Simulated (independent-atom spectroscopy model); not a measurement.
Line intensities are computed for a thin foil, without absorption or detector efficiency. Only a fixed set of main lines is modelled (Kα, Kβ; from Sc Lℓ, Lη, Lα, Lβ1-4,6,15, Lγ1-3; from Gd Mα and Mβ, which are rough), and Siegbahn partners within 80 eV are merged at their weighted mean. Lines under 0.5 % are left out. Conditions: 300 keV beam, spectrum up to 20 keV.

Question: Which composition gives this spectrum?

```
energy (keV)  relative intensity
       0.556                 5.0
       0.568                 1.5
       0.637                37.3
       0.648                11.5
       0.677               100.0
       0.720                 2.3
       1.482                 2.5
       1.542                0.93
       1.694                61.1
       1.752                26.2
       1.823                 3.6
       5.895                61.9
       6.490                 8.3
      13.375                41.0
      14.958                 6.4
      15.185                0.73
```

In this model the signal per atom, relative to the largest, is 1.00 for the peak at 5.895, 0.538 for the peak at 0.677, 0.987 for the peak at 1.694.

A. RbMnF₄
B. Rb₃MnF₆
C. Rb₂MnF₅
D. RbMnF₃

Answer: D. Assignments: 0.556 Mn Lℓ, 0.568 Mn Lη, 0.637 Mn Lα1,2, 0.648 Mn Lβ1, 0.677 F Kα1,2, 0.720 Mn Lβ3,4, 1.482 Rb Lℓ, 1.542 Rb Lη, 1.694 Rb Lα1,2, 1.752 Rb Lβ1, 1.823 Rb Lβ3,4, 5.895 Mn Kα1,2, 6.490 Mn Kβ1,3, 13.375 Rb Kα1,2, 14.958 Rb Kβ1,3, 15.185 Rb Kβ2. Intensity over signal per atom gives Mn 61.9/1.00 ≈ 62, F 100.0/0.538 ≈ 190, Rb 61.1/0.987 ≈ 62, in the ratio 1 : 3 : 1.
